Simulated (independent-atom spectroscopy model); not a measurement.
# X-ray reflectivity of ZnSe / SiO₂

Model calculation of the specular X-ray reflectivity by Parratt recursion with Névot-Croce roughness and Henke factors; no beam divergence or background; θ is the grazing angle of incidence, not 2θ. Photon energy 8047.8 eV; layers from the top.

| layer | density (g/cm³) | thickness (nm) | roughness of its top (nm) |
| --- | --- | --- | --- |
| ZnSe | 4.86 | 1.99 | 0.66 |
| SiO₂ | 2.2 | substrate | 0.43 |

| θ (°) | log₁₀ R |
| --- | --- |
| 0.1 | -0.01 |
| 0.15 | -0.02 |
| 0.2 | -0.04 |
| 0.25 | -0.84 |
| 0.3 | -1.27 |
| 0.35 | -1.55 |
| 0.4 | -1.77 |
| 0.45 | -1.94 |
| 0.5 | -2.10 |
| 0.55 | -2.24 |
| 0.6 | -2.37 |
| 0.65 | -2.49 |
| 0.7 | -2.61 |
| 0.75 | -2.72 |
| 0.8 | -2.83 |
| 0.85 | -2.94 |
| 0.9 | -3.04 |
| 0.95 | -3.15 |
| 1 | -3.26 |
| 1.05 | -3.37 |
| 1.1 | -3.48 |
| 1.15 | -3.59 |
| 1.2 | -3.70 |
| 1.25 | -3.82 |
| 1.3 | -3.93 |
| 1.35 | -4.06 |
| 1.4 | -4.18 |
| 1.45 | -4.31 |
| 1.5 | -4.44 |
| 1.55 | -4.58 |
| 1.6 | -4.73 |
| 1.65 | -4.88 |
| 1.7 | -5.04 |
| 1.75 | -5.20 |
| 1.8 | -5.38 |
| 1.85 | -5.57 |
| 1.9 | -5.76 |
| 1.95 | -5.97 |
| 2 | -6.20 |
| 2.05 | -6.43 |
| 2.1 | -6.65 |
| 2.15 | -6.84 |
| 2.2 | -6.96 |
| 2.25 | -6.99 |
| 2.3 | -6.96 |
| 2.35 | -6.92 |
| 2.4 | -6.89 |
| 2.45 | -6.86 |
| 2.5 | -6.85 |
| 2.55 | -6.85 |

The reflectivity stays below one half from 0.25° on. Away from its ends the grid shows 1 minimum deeper than 0.02 in log₁₀ R, and log₁₀ R is -6.8 at 2.55°.
